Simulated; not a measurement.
The relaxed structure here is a generated cell of BP: the first start was made by placing the elements on the sites of a structure type, and the end was not matched to a known phase here, so it may be hypothetical. Known forms of BP include space group No. 216.

A relaxed structure of BP. All values below come from PBE (plane waves to 420 eV, PAW, scalar-relativistic).

```cif
data_B4P4
_chemical_formula_sum 'B4 P4'
_space_group_name_H-M_alt 'P 1'
_space_group_IT_number 1
_cell_length_a 4.91549
_cell_length_b 4.91549
_cell_length_c 4.91549
_cell_angle_alpha 108.205
_cell_angle_beta 108.205
_cell_angle_gamma 112.035
loop_
_space_group_symop_operation_xyz
  'x, y, z'
loop_
_atom_site_label
_atom_site_type_symbol
_atom_site_fract_x
_atom_site_fract_y
_atom_site_fract_z
_atom_site_occupancy
B1 B 0.75000 0.75000 0.00000 1
B2 B 0.25000 0.25000 0.00000 1
B3 B 0.25000 0.75000 0.50000 1
B4 B 0.75000 0.25000 0.50000 1
P1 P 0.17421 0.67421 0.84843 1
P2 P 0.32579 0.17421 0.50000 1
P3 P 0.67421 0.82579 0.50000 1
P4 P 0.82579 0.32579 0.15157 1
```

Determine the symmetry and give the standard cell with its independent sites.

Space group I4/mcm (No. 140); a = 5.764 Å, b = 5.764 Å, c = 5.495 Å, α = 90.00°, β = 90.00°, γ = 90.00°

```tsv
atom	site	symmetry	x	y	z
B	4a	422	0.0000	0.0000	0.2500
B	4b	-42m	0.0000	0.5000	0.2500
P	8h	m.2m	0.1742	0.3258	0.0000
```

Give the shortest distances between elements (the closest pairs, up to four, under 3.6 Å).

B–P 1.98 Å; B–B 2.75 Å; P–P 2.84 Å.

- Volume per atom = 11.41 Å³
- Band gap = zero (metallic)
- Density of states at the Fermi level = about 0.30 states/eV/atom (0.05 eV Fermi–Dirac broadening, 12×12×12 k-mesh)

No spin polarisation in the result.

The run could not lose the symmetry of its start: the end is stationary, and may be a saddle point rather than a minimum.
